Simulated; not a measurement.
Is this La₂SiF stable against decomposition?

Theory: DFT PBE, scalar-relativistic, plane waves, PAW. Settings: cutoff 420 eV, Γ-centred meshes spaced at most about 0.3 Å⁻¹, and about 0.25 Å⁻¹ or finer for metals (2π included), Gaussian smearing. No spin polarisation.

The zero of energy is the elements' standard structures at the same level (F₂ as a molecule); no fitted shifts are applied.

All energies are static (0 K, no zero-point motion). In La2SiF P4/mmm an odd number of electrons in the primitive cell allows no gap without spin; a larger cell or a magnetic state could open one. A magnetic state wasn't ruled out in cells without spin, among them La2SiF P4/mmm.

The competitors are the elements and 7 reference phases of this chemical system (from databases or known types: La5Si3, La5Si4, LaF2, LaF3, LaSi, LaSi2, SiF4), relaxed at the same level; other known phases may be missing.

The candidate was reached from: LiNiH2 type (P4/mmm).

```yaml
crystal:
  lattice:
    - [5.04783, 0.00000, 0.00000]
    - [0.00000, 5.04783, 0.00000]
    - [0.00000, 0.00000, 3.96128]
  atoms:
    - { symbol: La, position: [0.00000, 0.50000, 0.00000] }
    - { symbol: La, position: [0.50000, 0.00000, 0.00000] }
    - { symbol: Si, position: [0.50000, 0.50000, 0.50000] }
    - { symbol: F, position: [0.00000, 0.00000, 0.00000] }
```

**Question.** Into what would it decompose?

**Answer.** Its formation energy is -1.657 eV/atom. The lowest competing mixture at this composition is this:

```tsv
phase	space group	source	share of atoms	ΔE_f (eV/atom)
LaF3	P-3c1 (No. 165)	Materials Project	0.3333	-4.139
La5Si3	I4/mcm (No. 140)	Materials Project	0.6667	-0.602
```

The mixture lies at -1.781 eV/atom, and the candidate lies 124 meV/atom above it. The candidate matches no cell in the subsets of the Crystallography Open Database and the Materials Project at hand. It is metastable at best. Whether it is a true minimum wasn't tested by phonons.
